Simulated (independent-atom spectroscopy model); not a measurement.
Calculated for a thin film: kinematic factor at the mean atomic weight, Rutherford cross section in the laboratory frame with L'Ecuyer screening, area = atoms × cross section. Energy loss, isotope splitting and nuclear resonances are left out, resolution is ideal, and atoms about as light as the ion give no peak. Conditions: 1 MeV ⁴He ions, scattering angle 170°.

Question: Which composition gives this spectrum?

```
energy (keV)  relative intensity
         857                29.0
         905               100.0
```

In this model the signal per atom, relative to the largest, is 0.483 for the peak at 857, 1.00 for the peak at 905.

A. Tb₅Rh₃
B. TbRh₂
C. Tb₃Rh
D. TbRh₅

Answer: A. Assignments: 857 Rh, 905 Tb. Intensity over signal per atom gives Rh 29.0/0.483 ≈ 60, Tb 100.0/1.00 ≈ 100, in the ratio 3 : 5.
